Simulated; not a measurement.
Input file for the program:

Input:
```yaml
crystal:
  lattice:
    - [5.5663100583, 0.0, 0.0]
    - [-2.7831550291, 4.8205659158, 0.0]
    - [0.0, 0.0, 9.25848]
  atoms:
    - { symbol: Cs, position: [0.3333333333, 0.6666666667, 0.25] }
    - { symbol: Cs, position: [0.6666666667, 0.3333333333, 0.75] }
kpoints:
  mp_grid: { grid: [9, 9, 5] }
hamiltonian:
  xc: r2scan
  pseudopotentials: { kind: paw }
scf:
  occupations: { method: gaussian, width: 0.1 }
relax:
  f_tol: 0.01
  max_steps: 60
  cell: { stress_tol: 0.004 }
output: { eigenvalues: true }
```

Output (shortened):

```
Pseudopotential: Cs, paw, valence charge 9
Functional definition: r2SCAN
Crystal: 2 atoms, lattice volume = 248.431 Å³
Basis set: ecut = 500 eV, 6327 PW (Γ), exchange–correlation on 180×180×288 points (64 copies of the dense FFT grid, shifted against one another)
Bands: 13, of which v1, the nominal top of the filled ones, is band 9 counted from 1 (8 counted from 0)
Symmetry: 24 space group operations
Space group: P63/mmc (ITA 194), of the structure as read, at distance tolerance 6.3e-5 Å
k-points: 36 of 405
SCF iter   1: F=—  HF=-11371.846630 eV  |F-HF|=—  |Δ(HF+E_count)|=         —  Δρ=2.13e-3  dr2=1.44e-2  dr2_τ=3.30e-4  ethr=1.77e-3  ⟨swp⟩=7.2  Hψ=3246  notcnv=0
preconditioner: auto → Kerker (q_TF=auto, 1.762 Å⁻¹)
SCF iter   2: F=—  HF=-11371.852320 eV  |F-HF|=—  |Δ(HF+E_count)|=   5.69e-3  Δρ=1.13e-3  dr2=5.28e-3  dr2_τ=1.89e-4  ethr=8.00e-5  ⟨swp⟩=2.1  Hψ=1213  notcnv=0  defer=3
SCF iter   3: F=—  HF=-11371.853733 eV  |F-HF|=—  |Δ(HF+E_count)|=   1.41e-3  Δρ=3.10e-4  dr2=9.26e-4  dr2_τ=1.47e-5  ethr=2.94e-5  ⟨swp⟩=2.0  Hψ=841  notcnv=0  defer=3
SCF iter   4: F=—  HF=-11371.854341 eV  |F-HF|=—  |Δ(HF+E_count)|=   6.07e-4  Δρ=1.38e-4  dr2=1.84e-4  dr2_τ=2.50e-6  ethr=5.14e-6  ⟨swp⟩=2.1  Hψ=745  notcnv=0  defer=3
SCF iter   5: F=—  HF=-11371.854285 eV  |F-HF|=—  |Δ(HF+E_count)|=   5.55e-5  Δρ=4.15e-5  dr2=8.39e-6  dr2_τ=2.39e-7  ethr=1.02e-6  ⟨swp⟩=2.0  Hψ=785  notcnv=0  defer=3
SCF iter   6: F=—  HF=-11371.854330 eV  |F-HF|=—  |Δ(HF+E_count)|=   4.48e-5  Δρ=2.53e-5  dr2=7.85e-6  dr2_τ=7.73e-9  ethr=4.66e-8  ⟨swp⟩=2.0  Hψ=800  notcnv=0  defer=3
SCF iter   7: F=—  HF=-11371.854328 eV  |F-HF|=—  |Δ(HF+E_count)|=   2.10e-6  Δρ=6.29e-6  dr2=3.20e-7  dr2_τ=2.80e-9  ethr=4.36e-8  ⟨swp⟩=2.0  Hψ=708  notcnv=0  defer=3
SCF iter   8: F=-11371.854328 eV  HF=-11371.854328 eV  |F-HF|=7.91e-9  |Δ(HF+E_count)|=   2.26e-7  Δρ=1.18e-6  dr2=9.86e-9  dr2_τ=9.25e-11  ethr=5.56e-10  ⟨swp⟩=8.2  Hψ=2710  notcnv=0
SCF 1 converged in 8 iterations: F = -11371.854328 eV  dr2 = 9.86e-9
relax step   1: F+E_penalty+E_count = -11371.85432810 eV  Δ(F+E_penalty+E_count) = +0.000e0 eV  max|allowed force component| = 6.505e-19 eV/Å  Δτ_max = 0.0000 Å  P = +0.000 GPa  Ω = 248.431 Å³  (8 SCF iters, dr2 threshold 1.00e-7 eV, accepted)
Crystal: 2 atoms, lattice volume = 248.431 Å³
iter 1 solved again at ethr=1.04e-7 eV; its pass at ethr=3.10e-3 eV (dr2=1.88e-5 eV) is discarded
SCF iter   1: F=—  HF=-11371.854292 eV  |F-HF|=—  |Δ(HF+E_count)|=         —  Δρ=1.27e-6  dr2=1.00e-8  dr2_τ=1.36e-10  ethr=1.04e-7  ⟨swp⟩=4.0  Hψ=4914  notcnv=0
preconditioner: auto → Kerker (q_TF=auto, 1.762 Å⁻¹)
SCF iter   2: F=—  HF=-11371.854328 eV  |F-HF|=—  |Δ(HF+E_count)|=   3.60e-5  Δρ=8.67e-7  dr2=6.88e-9  dr2_τ=3.20e-11  ethr=5.58e-11  ⟨swp⟩=2.6  Hψ=825  notcnv=0
SCF iter   3: F=—  HF=-11371.854328 eV  |F-HF|=—  |Δ(HF+E_count)|=   6.80e-9  Δρ=3.96e-7  dr2=1.20e-9  dr2_τ=7.82e-11  ethr=3.82e-11  ⟨swp⟩=2.0  Hψ=716  notcnv=0
SCF iter   4: F=—  HF=-11371.854328 eV  |F-HF|=—  |Δ(HF+E_count)|=  7.08e-10  Δρ=1.79e-7  dr2=1.50e-10  dr2_τ=9.00e-12  ethr=6.64e-12  ⟨swp⟩=2.1  Hψ=747  notcnv=0
SCF iter   5: F=—  HF=-11371.854328 eV  |F-HF|=—  |Δ(HF+E_count)|=  1.82e-10  Δρ=5.28e-8  dr2=1.70e-11  dr2_τ=1.25e-13  ethr=8.33e-13 (applied; sched 1.00e-12)  ⟨swp⟩=2.0  Hψ=736  notcnv=0
SCF iter   6: F=—  HF=-11371.854328 eV  |F-HF|=—  |Δ(HF+E_count)|=  4.18e-11  Δρ=1.61e-8  dr2=9.98e-13  dr2_τ=2.19e-14  ethr=9.42e-14 (applied; sched 1.00e-12)  ⟨swp⟩=2.0  Hψ=794  notcnv=0
SCF iter   7: F=-11371.854328 eV  HF=-11371.854328 eV  |F-HF|=5.46e-12  |Δ(HF+E_count)|=  5.46e-12  Δρ=2.96e-9  dr2=2.36e-14  dr2_τ=9.58e-16  ethr=1.00e-12  ⟨swp⟩=4.4  Hψ=2455  notcnv=0
SCF 2 converged in 7 iterations: F = -11371.854328 eV  dr2 = 2.36e-14
relax step   2: F+E_penalty+E_count = -11371.85432811 eV  Δ(F+E_penalty+E_count) = -4.417e-9 eV  max|allowed force component| = 4.698e-19 eV/Å  Δτ_max = 0.0000 Å  P = +0.000 GPa  Ω = 248.431 Å³  stress off target by 2.64e-3 GPa  SCF on the basis re-selected …
basis re-selected at this cell: Δ(F+E_penalty+E_count) = -4.417e-9 eV, ΔP = +0.000 GPa vs the last step
the relaxation is at rest under the 24 symmetry operations that the run kept from its start: a minimum is not shown …
SCF converged after 7 iterations
Free energy (F): -11371.854328 eV
Harris-Foulkes:  -11371.854328 eV  (|F-HF|=5.46e-12)
Internal energy: -11371.846479 eV  (E = F + TS)
E sigma→0 (E₀):  -11371.850403 eV
Entropy (-TS):   -0.007850 eV (-3.925 meV/atom)
Fermi energy:    2.016762 eV
--- Per-component energies (eV) ---
  E_band       = -199.723900
  E_kinetic    = 281.456682
  E_local      = -814.456575  (includes V_loc(G=0)·N_el)
  E_nonlocal   = 58.528223
  E_hartree    = 285.905853
  E_xc         = -321.648270
  E_vxc        = -271.097039  (∫ρ·V_xc dr)
  E_paw        = -10186.608338  (= ΣΔE_a)
  E_vpaw       = -39.588666  (= ΣTr[D̂ρ^β])
  E_aug_tail   =  0.000000  (compensation charges beyond the density's cutoff)
  E_vtau       = 13.621773  (kinetic-family band-sum trace: ∫τ·v_τ [+ j·A + Jᵃ·Aᵃ] dr)
  E_ewald      = -675.123811
  E_core_change = 0.099758  (= ΣΔE_core)
  E_smearing   = -0.007850  (= −TS)
  E_closure    =  0.000000  (closes the sum)
  Σ components = -11371.854328   (vs F -11371.854328, Δ=0.00e0)
  [band-id]    e_kinetic+e_local+e_nonlocal+2·e_hartree+e_vxc+e_vpaw+e_augmentation_tail+e_vtau = -199.723897   (vs E_band -199.723900, Δ=2.84e-6)
--- Forces (eV/Å), atoms counted from 1 ---
  atom   1  Cs     0.00000000     0.00000000     0.00000000
  atom   2  Cs     0.00000000     0.00000000     0.00000000
  max |Σ_I F_I| component: 0.0 eV/Å
--- Stress (GPa, compression-positive) ---
        0.001879       0.000000       0.000000
        0.000000       0.001879       0.000000
        0.000000       0.000000      -0.002643
  P = ⅓ Tr σ = 0.0004 GPa (0.004 kbar)
--- Band table (eV; the first three rows and the last of 36) ---
  k-point 0: bands = ["-22.8310", "-22.8267", "-9.3240", "-9.2341", "-9.2341", "-9.2213", "-9.2212", "-9.2212", "0.2878", "2.0428", "2.5489", "4.5985", "4.6435"]
  k-point 1: bands = ["-22.8306", "-22.8271", "-9.3144", "-9.2329", "-9.2329", "-9.2313", "-9.2224", "-9.2224", "0.3878", "1.6502", "2.9220", "4.4100", "4.6244"]
  k-point 2: bands = ["-22.8295", "-22.8282", "-9.2891", "-9.2574", "-9.2296", "-9.2296", "-9.2257", "-9.2257", "0.6764", "1.1189", "3.4429", "3.9635", "4.6336"]
  k-point 35: bands = ["-22.8250", "-22.8250", "-9.3042", "-9.3042", "-9.2919", "-9.2828", "-9.2423", "-9.2423", "2.7111", "2.8452", "2.9003", "2.9003", "3.2056"]
--- Relaxed structure (1 steps of the walk, 1 accepted, 1 SCFs on fresh bases) ---
  F+E_penalty+E_count = -11371.85432811 eV   max|allowed force component| = 4.698e-19 eV/Å   (the final SCF, on the basis selected at the relaxed cell)
  cell:  # Å, volume = 248.4306 Å³
    - [5.566310058283465, -2.8867568843907285e-11, 0.0]
    - [-2.7831550291167324, 4.8205659158287535, 0.0]
    - [0.0, 0.0, 9.25848]
  atoms:
    - { symbol: Cs, position: [0.3333333333333333, 0.6666666666666665, 0.24999999999999997] }
    - { symbol: Cs, position: [0.6666666666666666, 0.33333333333333326, 0.75] }
```

Cost: very roughly 50 core-seconds on shared cores.

Space group P6_3/mmc (hcp (Mg type)). The workflow started from a Materials Project entry (that database holds measured and hypothetical structures alike); the Crystallography Open Database copy checked does not list it. It is not the phase usual at ambient conditions (space group No. 229). The cell was relaxed with r²SCAN under the symmetry of its start; whether a distortion lowers the energy is not shown. Scalar-relativistic: spin–orbit coupling is off unless named, which matters more the heavier the elements.

Potentials: the later of the program's two PAW sets.

The program is a plane-wave DFT code.
